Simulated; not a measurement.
An input:

Input:
```yaml
crystal:
  lattice:
    - [2.2455907617, 1.2964924307, 3.8383265394]
    - [-2.2455907617, 1.2964924307, 3.8383265394]
    - [0.0, -2.5929848615, 3.8383265394]
  atoms:
    - { symbol: Bi, position: [0.2370418192, 0.2370418192, 0.2370418192] }
    - { symbol: Bi, position: [0.7629581808, 0.7629581808, 0.7629581808] }
kpoints:
  mp_grid: { grid: [11, 11, 11] }
basis: { xc_grid: 2 }
hamiltonian:
  xc: lda
  pseudopotentials: { paw: { folder: ./paw }, kind: paw }
scf:
  occupations: { method: gaussian, width: 0.1 }
relax:
  f_tol: 0.01
  max_steps: 60
  cell: { stress_tol: 0.008 }
output: { eigenvalues: true }
```

How many symmetry operations and irreducible k-points will the run report?

12 operations, 146 of 1331 k-points.

With a cutoff of 420 eV, how many plane waves at Γ?

1309.

It took around 60 core-seconds (rough) on shared server cores.

Space group R-3m (A7 (α-As type)). The LDA relaxation kept the symmetry of its start. Spin–orbit coupling is left out wherever it is not named.

Potentials: the earlier of the program's two PAW sets. The files were generated under PBE; for other functionals the program regenerates the frozen cores, and for LDA and PBEsol the local potential too.

The program is a plane-wave DFT code.
